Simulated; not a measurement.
A starting guess for La2WN4:

```
CELL_PARAMETERS angstrom
     -2.08900     2.08900     6.66530
      2.08900    -2.08900     6.66530
      2.08900     2.08900    -6.66530
ATOMIC_POSITIONS crystal
  La 0.36347 0.36347 0.00000
  La 0.63653 0.63653 0.00000
  W  0.00000 0.00000 0.00000
  N  0.17899 0.17899 0.00000
  N  0.82101 0.82101 0.00000
  N  0.00000 0.50000 0.50000
  N  0.50000 0.00000 0.50000
```
Starting moments (μB, in the order of the atoms La La W N N N N): 0.0 0.0 2.0 0.0 0.0 0.0 0.0.

### Question
What pressure and largest force component does plane-wave PAW PBE find here?

### Answer
-19.6 GPa and 2.52 eV/Å.

### Question
Cell and atoms are relaxed under the start's symmetry. What changes?

### Answer
The volume shrinks by 12.5 % and the energy changes by -279 meV/atom; space group I4/mmm. Structure at the end of this first relaxation, on a coarse k-mesh:
```
CELL_PARAMETERS angstrom
     -1.99731     1.99731     6.38002
      1.99731    -1.99731     6.38002
      1.99731     1.99731    -6.38002
ATOMIC_POSITIONS crystal
  La 0.35465 0.35465 0.00000
  La 0.64535 0.64535 0.00000
  W  0.00000 0.00000 0.00000
  N  0.16301 0.16301 0.00000
  N  0.83699 0.83699 0.00000
  N  0.00000 0.50000 0.50000
  N  0.50000 0.00000 0.50000
```

The start of the workflow was typed in or built on a structure type; neither database checked (COD, Materials Project) lists it. Its standing as an ambient phase is unchecked. The cell was relaxed with PBE under the symmetry of its start; whether a distortion lowers the energy is not shown. The workflow began spin-polarised and lost its moments. The cell computed holds one magnetic atom, so no antiferromagnetic order was within reach. Spin–orbit coupling is left out wherever it is not named.

Potentials: the later of the program's two PAW sets.
